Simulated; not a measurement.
SiGe (Pmma), relaxed and computed with several functionals (plane waves, PAW).

```
functional  a (Å)   c (Å)  V (Å³/atom)  gap (eV)  ΔH_f (eV/atom)  B₀ by P(V) fit (GPa)  electron conductivity mass (mₑ)
----------  -----  ------  -----------  --------  --------------  --------------------  -------------------------------
PBEsol          ?       ?            ?         ?               ?                     ?                                ?
PBE         3.965  11.205        22.01      0.37            0.02                  73.9                             0.29
r²SCAN      3.928  11.099        21.39      0.55            0.01                  84.2                             0.28
```

### Question
Some entries are withheld; supply them.

### Answer

- PBEsol, a (Å): 3.925
- PBEsol, c (Å): 11.082
- PBEsol, V (Å³/atom): 21.33
- PBEsol, gap (eV): 0.25
- PBEsol, ΔH_f (eV/atom): 0.01
- PBEsol, B₀ by P(V) fit (GPa): 80.9
- PBEsol, electron conductivity mass (mₑ): 0.28

Typed or built starts, not in the databases checked: SiGe, Pmma (Si on 2e, Si on 2f, Ge on 2e, Ge on 2f). All cells were relaxed under the symmetry of their starts (and spin orders); stability against distortions was not tested throughout. Spin–orbit coupling is left out wherever it is not named.

Potentials: the later of the program's two PAW sets.

The program is a plane-wave DFT code.

Formation energies count from the lowest solids of the elements computed at the same level, not from gases.
